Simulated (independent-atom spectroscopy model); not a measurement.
Calculated core-loss signals from Born partial cross sections, each subshell integrated from its own tabulated edge; fine structure, white lines and giant resonances are missing. Listed are K, p, d and f edges from 35 to 3200 eV; where a pair is split by more than 0.35 of the window only the lower edge is given, and overlap of windows is ignored. Conditions: 300 keV beam, collection semi-angle 10 mrad, window 100 eV.

Question: Which composition gives this spectrum?

```csv
edge (eV),relative intensity
66,100.0
179,50.9
330,5.3
853,6.6
2223,0.12
```

In this model the signal per atom, relative to the largest, is 0.654 for the peak at 66, 1.00 for the peak at 179.

A. ZrNi
B. ZrNi₃
C. Zr₉Ni₁₁
D. ZrNi₅

Answer: B. Assignments: 66 Ni M2,3, 179 Zr M4,5, 330 Zr M2,3, 853 Ni L2,3, 2223 Zr L3. Intensity over signal per atom gives Ni 100.0/0.654 ≈ 150, Zr 50.9/1.00 ≈ 51, in the ratio 3 : 1.
